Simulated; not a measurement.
An unnamed-code run. Input:

Unnamed-code input:
```yaml
crystal:
  lattice:
    - [4.5607051567, 0.0, 0.0]
    - [-2.2803525784, 3.9496865249, 0.0]
    - [0.0, 0.0, 2.8202858655]
  atoms:
    - { symbol: Ti, position: [0.0, 0.0, 0.0] }
    - { symbol: Ti, position: [0.3333333333, 0.6666666667, 0.5] }
    - { symbol: Ti, position: [0.6666666667, 0.3333333333, 0.5] }
kpoints:
  mp_grid: { grid: [10, 10, 14] }
  band_path:
    path:
      - [[0.0, 0.0, 0.0], [0.5, 0.0, 0.0], [0.3333333333, 0.3333333333, 0.0], [0.0, 0.0, 0.0], [0.0, 0.0, 0.5], [0.5, 0.0, 0.5], [0.3333333333, 0.3333333333, 0.5], [0.0, 0.0, 0.5]]  # Γ-M-K-Γ-A-L-H-A
      - [[0.5, 0.0, 0.5], [0.5, 0.0, 0.0]]  # L-M
      - [[0.3333333333, 0.3333333333, 0.5], [0.3333333333, 0.3333333333, 0.0]]  # H-K
    npoints: 12
hamiltonian:
  xc: r2scan
  dispersion: d4
  pseudopotentials: { paw: { folder: ./paw }, kind: paw }
scf:
  n_extra_bands: 8
  convergence: { dr2_threshold: 0.0000000001 }
  occupations: { method: gaussian, width: 0.1 }
checkpoint: { write: metal.run }
output:
  forces: true
  stress: true
  eigenvalues: true
  cutoff_correction: 700 eV
  dos:
    e_range: [-15.0, 12.0]
    de: 0.05
    nscf_kmesh: { grid: [16, 16, 22] }
    projected: { site_lists: { cell: [Ti] } }
```

Output (shortened):

```
Pseudopotentials: kind: paw
Pseudopotential: Ti, paw, valence charge 12
Functional definition: r2SCAN
Crystal: 3 atoms, lattice volume = 50.803 Å³
Basis set: ecut = 500 eV, 1289 PW (Γ), exchange–correlation on 144×144×96 points (64 copies of the dense FFT grid, shifted against one another)
Bands: 26, of which v1, the nominal top of the filled ones, is band 18 counted from 1 (17 counted from 0)
Symmetry: 24 space group operations
Space group: P6/mmm (ITA 191), of the structure as read, at distance tolerance 3.7e-5 Å
k-points: 112 of 1400
PAW frozen core: Ti, regenerated for the run's functional
Initial density: superposition of atomic densities (chi_scale 0.1, normalization cell)
Initial wavefunctions: pseudopotential atomic-orbital guess
Eigensolver: davidson
Functional: x = r2scan, c = r2scan; τ floored in thin density (d = 2e-4 eV/Å³)
SCF iter   1: F=—  HF=-7513.984093 eV  |F-HF|=—  |Δ(HF+E_count)|=         —  Δρ=7.09e-2  dr2=2.72e0  dr2_τ=9.52e-2  ethr=3.10e-3  ⟨swp⟩=3.4  Hψ=9853  notcnv=0
all-band conjugate gradients solve this SCF's bands
preconditioner: auto → none
SCF iter   2: F=—  HF=-7513.464936 eV  |F-HF|=—  |Δ(HF+E_count)|=   5.19e-1  Δρ=3.02e-2  dr2=5.81e-1  dr2_τ=2.02e-2  ethr=3.10e-3  ⟨swp⟩=2.1  Hψ=5902  notcnv=0  defer=304
SCF iter   3: F=—  HF=-7514.342702 eV  |F-HF|=—  |Δ(HF+E_count)|=   8.78e-1  Δρ=9.67e-2  dr2=1.01e1  dr2_τ=2.81e-1  ethr=1.61e-3  ⟨swp⟩=3.2  Hψ=6931  notcnv=0  defer=301  recentre
SCF iter   4: F=—  HF=-7513.375157 eV  |F-HF|=—  |Δ(HF+E_count)|=   9.68e-1  Δρ=1.21e-2  dr2=8.91e-2  dr2_τ=5.41e-3  ethr=1.61e-3  ⟨swp⟩=2.6  Hψ=6275  notcnv=0  defer=312
SCF iter   5: F=—  HF=-7513.382296 eV  |F-HF|=—  |Δ(HF+E_count)|=   7.14e-3  Δρ=2.51e-3  dr2=4.63e-3  dr2_τ=1.31e-4  ethr=2.47e-4  ⟨swp⟩=2.0  Hψ=3712  notcnv=0  defer=314
SCF iter   6: F=—  HF=-7513.382555 eV  |F-HF|=—  |Δ(HF+E_count)|=   2.59e-4  Δρ=1.10e-3  dr2=1.08e-3  dr2_τ=3.79e-5  ethr=1.29e-5  ⟨swp⟩=2.0  Hψ=3171  notcnv=0  defer=314
SCF iter   7: F=—  HF=-7513.382482 eV  |F-HF|=—  |Δ(HF+E_count)|=   7.35e-5  Δρ=2.19e-4  dr2=1.43e-5  dr2_τ=3.15e-6  ethr=2.99e-6  ⟨swp⟩=2.0  Hψ=3006  notcnv=0  defer=314
SCF iter   8: F=—  HF=-7513.382484 eV  |F-HF|=—  |Δ(HF+E_count)|=   2.17e-6  Δρ=1.03e-4  dr2=5.24e-6  dr2_τ=1.58e-7  ethr=3.96e-8  ⟨swp⟩=2.1  Hψ=3174  notcnv=0  defer=314
SCF iter  12: F=-7513.382485 eV  HF=-7513.382485 eV  |F-HF|=2.73e-12  |Δ(HF+E_count)|=  1.00e-11  Δρ=9.31e-8  dr2=5.29e-12  dr2_τ=2.53e-13  ethr=1.00e-12  ⟨swp⟩=8.2  Hψ=10720  notcnv=0
SCF 1 converged in 12 iterations: F = -7513.382485 eV  dr2 = 5.29e-12
NSCF: frozen V_eff on 111 k-points
NSCF: frozen V_eff on 360 k-points
SCF converged after 12 iterations
Free energy (F): -7513.382485 eV
Harris-Foulkes:  -7513.382485 eV  (|F-HF|=2.73e-12)
Internal energy: -7513.372039 eV  (E = F + TS)
E sigma→0 (E₀):  -7513.377262 eV
Entropy (-TS):   -0.010446 eV (-3.482 meV/atom)
Estimated correction to a cutoff of 700 eV: -0.011575 eV
Fermi energy:    13.614217 eV
--- Per-component energies (eV) ---
  E_band       = -501.905282
  E_kinetic    = 843.936070
  E_local      = -2575.235979  (includes V_loc(G=0)·N_el)
  E_nonlocal   = 179.353165
  E_hartree    = 1020.132795
  E_xc         = -336.364029
  E_vxc        = -482.474844  (∫ρ·V_xc dr)
  E_paw        = -3152.230406  (= ΣΔE_a)
  E_vpaw       = -538.809864  (= ΣTr[D̂ρ^β])
  E_aug_tail   = -0.000069  (compensation charges beyond the density's cutoff)
  E_vtau       = 31.060622  (kinetic-family band-sum trace: ∫τ·v_τ [+ j·A + Jᵃ·Aᵃ] dr)
  E_ewald      = -3491.996206
  E_disp       = -0.207010  (pairwise vdW)
  E_core_change = -0.760369  (= ΣΔE_core)
  E_smearing   = -0.010446  (= −TS)
  E_closure    = 0.000000  (closes the sum)
  Σ components = -7513.382485   (vs F -7513.382485, Δ=0.00e0)
  [band-id]    e_kinetic+e_local+e_nonlocal+2·e_hartree+e_vxc+e_vpaw+e_augmentation_tail+e_vtau = -501.905310   (vs E_band -501.905282, Δ=-2.84e-5)
--- Forces (eV/Å), atoms counted from 1 ---
  atom   1  Ti     0.00000000     0.00000000     0.00000000
  atom   2  Ti     0.00000000     0.00000000     0.00000000
  atom   3  Ti     0.00000000     0.00000000     0.00000000
  max |Σ_I F_I| component: 3.70e-17 eV/Å
--- Stress (GPa, compression-positive) ---
        0.000031       0.000000       0.000000
        0.000000       0.000031       0.000000
        0.000000       0.000000       0.000492
  P = ⅓ Tr σ = 0.0002 GPa (0.002 kbar)
  The stress holds the Pulay correction. Without it, at fixed plane waves, as pw.x and ABINIT print it: P = -0.0971 GPa
  The stress includes an estimate of the error left by incomplete SCF convergence (largest component 0.0000 GPa).
--- Band table (eV; the first three rows and the last of 112) ---
  k-point 0: bands = ["-45.6545", "-45.3995", "-45.2303", "-20.9109", "-20.9109", "-20.8365", "-20.8365", "-20.5318", "-20.3159", "-20.2290", "-20.2131", "-20.2131", "7.0459", "11.5635", "12.8189", "12.8189", "12.8400", "12.8400", "13.6345", "14.4274", "15.0500", "15.0500", "15.5713", "15.5713", "15.7085", "15.7085"]
  k-point 1: bands = ["-45.6509", "-45.3973", "-45.2275", "-20.9054", "-20.9054", "-20.8331", "-20.8331", "-20.5540", "-20.3430", "-20.2514", "-20.2137", "-20.2137", "7.1684", "11.6553", "12.7594", "12.7594", "12.7644", "12.7644", "13.7930", "14.5300", "15.0073", "15.0073", "15.5498", "15.5498", "15.7992", "15.7992"]
  k-point 2: bands = ["-45.6406", "-45.3912", "-45.2197", "-20.8900", "-20.8900", "-20.8238", "-20.8238", "-20.6159", "-20.4186", "-20.3139", "-20.2154", "-20.2154", "7.5266", "11.9014", "12.5380", "12.5380", "12.6147", "12.6147", "14.2554", "14.8346", "14.9454", "14.9454", "15.4758", "15.4758", "15.9999", "15.9999"]
  k-point 111: bands = ["-45.5790", "-45.2773", "-45.2541", "-21.1021", "-20.9383", "-20.8970", "-20.7009", "-20.6510", "-20.6333", "-20.5445", "-20.4555", "-20.1517", "10.8056", "11.8174", "12.2292", "12.2555", "12.4294", "12.5646", "14.1080", "14.4885", "14.4926", "14.6385", "15.9773", "16.3222", "17.1688", "17.6214"]
  band table: 26 of 26 bands, residual norms ≤ 1.0e-3 eV
```

Cost: about 60 core-seconds (a rough figure) on shared cores.

This is a known high-pressure phase of the composition, computed here at zero pressure and temperature. The r²SCAN+D4 relaxation kept the symmetry of its start; its stability against distortions is not shown here. No spin polarisation was allowed. The pairwise dispersion correction was not fitted to metals. Axis ratios of metals converge slowly with the k-mesh, so a and c are less sure than the volume.

Potentials: the earlier of the program's two PAW sets. The files were generated under PBE; for other functionals the program regenerates the frozen cores, and for LDA and PBEsol the local potential too.

The unnamed code is a plane-wave DFT program.
